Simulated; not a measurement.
The cell below is in an arbitrary setting: basis, origin, orientation and order of atoms are not standard.

```
TaAs
1.0
    3.75586    -0.71982     2.36367
    1.04281    -1.97818    -2.25945
    3.02527     1.46667    -4.36049
As Ta
2 2
Direct
  0.55034   0.76470   0.38114
  0.05034   0.26470   0.88114
  0.05034   0.26470   0.38114
  0.55034   0.76470   0.88114
```

Question: What is the symmetry of this crystal? Give space group, standard cell and sites.

Answer: Cubic, point group m-3m, Pearson symbol cP2, CsCl type structure; the primitive cell holds 2 atoms. Sites, in one of the equivalent choices of origin:

Space group Pm-3m (No. 221); a = 3.179 Å, b = 3.179 Å, c = 3.179 Å, α = 90.00°, β = 90.00°, γ = 90.00°

```tsv
atom	site	symmetry	x	y	z
Ta	1a	m-3m	0.0000	0.0000	0.0000
As	1b	m-3m	0.5000	0.5000	0.5000
```

Relaxed structure: PBEsol, not spin-polarised, no dispersion term. This is a model phase: the elements were set into a structure type, and it need not exist. (spglib and pymatgen; tolerance 0.01 Å.)
